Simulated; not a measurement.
TiPbO3 (tetragonal-perovskite type, space group P4mm)

```yaml
crystal:
  lattice:
    - [3.83905, 0.00000, 0.00000]
    - [0.00000, 3.83905, 0.00000]
    - [0.00000, 0.00000, 4.78148]
  atoms:
    - { symbol: Ti, position: [0.50000, 0.50000, 0.48107] }
    - { symbol: Pb, position: [0.00000, 0.00000, 0.04008] }
    - { symbol: O, position: [0.50000, 0.50000, 0.84497] }
    - { symbol: O, position: [0.50000, 0.00000, 0.36994] }
    - { symbol: O, position: [0.00000, 0.50000, 0.36994] }
```

The slice is a (001) plane (indices of the conventional cell) through the point (0.000, 0.500, 0.370) (fractional), spanned by u = [100] and v = [010] in vectors of this cell: u (3.84 Å) and v (3.84 Å, at 90° to u). It covers one period; positions are fractions (u, v).

Level of theory: PBE (plane waves to 420 eV, PAW, scalar-relativistic). k mesh 9×9×7. These are valence fields of a PAW run, semicore shells included where kept as valence: close to a nucleus they are smooth pseudo fields. Spin-orbit coupling is left out, though Pb is heavy. TiPbO3 is run without spin polarisation. TiPbO3 was relaxed with its symmetry unable to fall.

**Question.** Predict the map of the valence electron density on the slice.

**Answer.** 
```tsv
v \ u	0.00	0.11	0.21	0.32	0.43	0.54	0.64	0.75	0.86	0.96
0.96	0.9	0.6	-0.1	-0.2	0.5	0.6	0.1	-0.3	0.4	0.8
0.86	0.4	0.1	-0.4	-0.5	0.0	0.1	-0.4	-0.5	-0.1	0.4
0.75	-0.4	-0.6	-0.8	-0.6	-0.3	-0.3	-0.5	-0.8	-0.7	-0.5
0.64	-1.0	-1.0	-0.8	-0.3	0.3	0.4	-0.1	-0.7	-1.0	-1.0
0.54	-1.2	-1.1	-0.7	0.1	0.8	0.8	0.4	-0.5	-1.0	-1.2
0.43	-1.2	-1.1	-0.7	0.0	0.7	0.8	0.3	-0.5	-1.0	-1.1
0.32	-0.9	-0.9	-0.8	-0.4	0.0	0.1	-0.2	-0.7	-0.9	-0.9
0.21	-0.2	-0.4	-0.7	-0.7	-0.4	-0.3	-0.6	-0.7	-0.5	-0.2
0.11	0.6	0.3	-0.3	-0.4	0.2	0.3	-0.2	-0.4	0.1	0.6
0.00	0.9	0.6	-0.1	-0.1	0.6	0.7	0.1	-0.2	0.4	0.9
```

Values: log₁₀ of the valence density in e/Å³. The scale is logarithmic, as a density can span decades between atoms and voids.
